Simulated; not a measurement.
An input:

Input:
```yaml
crystal:
  lattice:
    - [4.4559999137, 0.0, 0.0]
    - [-2.2279999569, 3.8590091245, 0.0]
    - [0.0, 0.0, 5.921]
  atoms:
    - { symbol: Te, position: [0.2636, 0.0, 0.3333333333] }
    - { symbol: Te, position: [0.0, 0.2636, 0.6666666667] }
    - { symbol: Te, position: [0.7364, 0.7364, 0.0] }
kpoints:
  mp_grid: { grid: [6, 6, 4] }
basis: { xc_grid: 2 }
hamiltonian:
  xc: pbe
  pseudopotentials: { kind: paw }
scf:
  occupations: { method: gaussian, width: 0.05 }
relax:
  f_tol: 0.02
  max_steps: 150
  cell: {}
output: { eigenvalues: true }
```

Problem. How many symmetry operations and irreducible k-points will the run report?

Solution. 6 operations, 24 of 144 k-points.

Problem. With a cutoff of 420 eV, how many plane waves at Γ?

Solution. 1993.

It took very roughly 30 core-seconds on shared server cores.

Space group P3_121 (trigonal Se type). The cell was relaxed with PBE under the symmetry of its start. A crystal of weakly bound chains computed without a dispersion correction: the cell and the soft elastic constants depend strongly on that. Spin–orbit coupling is left out wherever it is not named.

Potentials: the later of the program's two PAW sets.

The program is a plane-wave DFT code.
